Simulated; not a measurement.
**Question.** Al2Au (fluorite or antifluorite type, Fm-3m) is relaxed with the unnamed program at the PBEsol level (PAW). What lattice parameters of the conventional cell result?

**Answer.** a = 6.003 Å.

Symmetry was held in the PBEsol relaxation; of distortions, only those at the zone centre were tested. Spin–orbit coupling is left out wherever it is not named.

Potentials: the later of the program's two PAW sets.
